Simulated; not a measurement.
KI (rock salt, space group No. 225) at seven volumes, DFT-PBE with PAW potentials, scaled uniformly. One row is withheld.

```tsv
V (Å³/atom)	P (GPa)	gap on the k-mesh (eV)
42.145	1.25	4.08
43.534	0.76	4.00
44.924	0.35	3.92
46.313	0.00	3.86
47.703	-0.29	3.79
49.092	?	?
50.481	-0.74	3.68
```

### Question
Fit the shown pressures and predict the withheld one.

### Answer
P = (3/2)B₀(x^(7/2) − x^(5/2))[1 + (3/4)(B′ − 4)(x − 1)] with x = (V₀/V)^(2/3). Least squares on the six rows gives V₀ = 46.321 Å³/atom, B₀ = 10.6 GPa, B′ = 4.76. At V = 49.092, x = 0.9620 and P = -0.54 GPa. The run itself gave -0.54 GPa.

### Question
Do the same for the gap.

### Answer
A parabola in y = ln(V/V₀) gives E_g = 3.85 + (-2.2)y + (2)y² eV; at y = 0.0581 that is 3.73 eV. The run gave 3.73 eV.

Space group Fm-3m (rock salt). Symmetry was held in the PBE relaxation; phonons on a q-mesh show no instability. Scalar-relativistic: spin–orbit coupling is off unless named, which matters more the heavier the elements.

Potentials: the later of the program's two PAW sets.
